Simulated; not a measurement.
A trial cell of Li was relaxed with r2SCAN (plane waves to 500 eV, PAW, scalar-relativistic).

Before: P6₃mc (No. 186), hP4; a = 4.2374 Å, b = 4.2374 Å, c = 6.3566 Å, α = 90.00°, β = 90.00°, γ = 120.00°.

After relaxation:

Simulated powder pattern, Cu Kα, λ = 1.54184 Å (kinematic, ideal powder, no thermal factors, no anomalous dispersion; the 24 strongest lines at most, above 1 %, up to 2θ = 90°):

| 2θ (°) | I/Imax (%) |
|---|---|
| 33.36 | 7.9 |
| 34.56 | 43 |
| 35.68 | 35 |
| 37.97 | 100 |
| 43.14 | 23 |
| 49.64 | 5.1 |
| 57.18 | 10.0 |
| 59.62 | 23 |
| 65.61 | 19 |
| 70.78 | 5.0 |
| 71.46 | 26 |
| 72.90 | 14 |
| 74.90 | 4.2 |
| 75.57 | 3.6 |
| 76.39 | 4.0 |
| 81.19 | 1.1 |
| 87.27 | 2.7 |

Task: Identify the relaxed structure from its pattern: crystal system, space group and cell.

Result: Hexagonal, P6₃/mmc (No. 194), hP4, AFLOW prototype A_hP4_194_ac (A3', as in La); a = b = 3.101 Å, c = 10.066 Å, α = β = 90.00°, γ = 120.00°. Sites: Li 2d (0.667, 0.333, 0.250); Li 2a (0.000, 0.000, 0.000).

Task: Index the strongest lines.

Result: 34.56° (1 0 -1 1), 35.68° (0004), 37.97° (1 0 -1 2), 59.62° (1 1 -2 0), 71.46° (1 1 -2 4).

No spin polarisation in the result.

The run could not lose the symmetry of its start; a randomly shaken copy of 8 atoms returns to this structure.

The relaxed structure here is a generated cell of Li: the first start was made by a random draw of sites in a space group, and the end was not matched to a known phase here, so it may be hypothetical. Known forms of Li include space group No. 229.
